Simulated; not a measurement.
**The Be–Br–F system**

Level of theory: DFT PBE, scalar-relativistic, plane waves, PAW. All cells share a 420 eV cutoff and Γ-centred k meshes spaced at most about 0.3 Å⁻¹ (about 0.25 or finer for metals, 2π included). Spin is collinear in cells that carry moments; the others ran without spin or lost their moments.

Energies over the elements count from the elements' standard structures at the same level (F₂ as a molecule), with no fitted energy shifts. The references include crystalline Br.

These are static total energies at zero pressure. No dispersion correction is applied, so the spacing and binding between layers, chains or molecules are poorly described (Be3Br2 R-3c, Be2Br3 R-3c, BeBr2 Ibam, BeBr3 P6_3/mmc, Be2F P-42_1m and others). Kohn–Sham gaps at this level usually fall short of measured ones. In Be3Br Cm, Be4F7 Cmmm, BeBr3F4 Pm an odd number of electrons in the primitive cell allows no gap without spin; a larger cell or a magnetic state could open one. A magnetic state wasn't ruled out in cells without spin, among them Be3F4 P-43m, Be4F7 Cmmm. The reference form of Br is held partly by dispersion forces, which this level lacks. The magnetic state reached may not be the lowest.

Database cells and invented structures were relaxed alike (other known phases may be missing); the table has the lowest at each composition (cells that fell apart into unbonded atoms are left out). The Crystallography Open Database lists cells of BeF2 in space groups or compositions that no row was matched to. With those missing, distances from the hull are lower bounds, and a phase on this hull needn't be on the true one. Materials Project cells can be hypothetical.

```csv
phase,lowest structure,reached from,V (Å³/atom),ΔE_f (eV/atom),"above hull (eV/atom, at least)",gap on mesh (eV),sum of site moments (μB/atom)
Be7Br,Fm-3m (No. 225),random cell,10.5,0.726,0.922,0.00,-
Be3Br,Cm (No. 8),random cell without symmetry,15.5,0.191,0.582,0.00,-
Be2Br,P1 (No. 1),"a relaxed cell, shaken at random and relaxed again",18.9,0.246,0.768,0.00,-
Be3Br2,R-3c (No. 167),anti-corundum type (R-3c),23.7,0.457,1.083,0.00,-
BeBr,P6_3/mmc (No. 194),close-packed anion layers stacked ABAC,18.7,0.559,1.341,0.00,-
Be2Br3,R-3c (No. 167),corundum type (R-3c),29.5,-0.321,0.617,0.00,-
BeBr2,Ibam (No. 72),a Materials Project cell,34.3,-1.043,0.000,5.17,-
BeBr3,P6_3/mmc (No. 194),La3Al type (P6_3/mmc),40.7,-0.347,0.435,0.00,-
Be2F,P-42_1m (No. 113),random cell with space group P2_1,11.7,-1.026,0.603,0.00,-
Be3F2,P-3m1 (No. 164),"Mg2C3 type (C2/m), changed on relaxing",9.9,-1.410,0.544,0.00,-
BeF,Imma (No. 74),random cell with space group Ima2,10.5,-1.692,0.751,0.00,-
Be3F4,P-43m (No. 215),Ge3As4 type (P-43m),11.0,-1.709,1.082,0.00,-
Be4F7,Cmmm (No. 65),"3-, 4-connected net, bridging atoms on its edges, bridges bent",20.3,-2.817,0.291,0.00,-
BeF2,I-42d (No. 122),"4-connected net, bridging atoms on its edges, bridges bent, changed on relaxing",13.7,-3.256,0.000,8.19,-
BeF3,R-3m (No. 166),GeP3 type (R-3m),16.6,-2.021,0.422,0.00,0.20
BrF3,Cmc2_1 (No. 36),a cell as deposited in COD,20.5,-0.911,0.000,2.24,-
BrF5,Cmc2_1 (No. 36),a Materials Project cell,20.1,-0.968,0.000,3.51,-
BeBrF,P4/nmm (No. 129),MgCuAs type (P4/nmm),17.6,-1.175,0.974,3.02,-
BeBr3F4,Pm (No. 6),Fe3NiP4 type (Pm),23.4,-1.336,0.189,0.00,-
```

On the hull of the phases computed: BeBr2, BeF2, BrF3, BrF5. The deepest is BeF2 at -3.256 eV/atom. Invented structures that reach it: BeF2.

BeBr3F4 in this cell would release 189 meV/atom by parting into 29.2 % Br + 37.5 % BeF2 + 33.3 % BrF3 (shares of atoms). Be4F7 in this cell would release 291 meV/atom by parting into 4.5 % Be + 95.5 % BeF2 (shares of atoms). BeF3 in this cell would release 0.42 eV/atom by parting into 25.0 % F₂ gas + 75.0 % BeF2 (shares of atoms). Some types were kept out of the candidates beforehand, so the set may lack a known form.
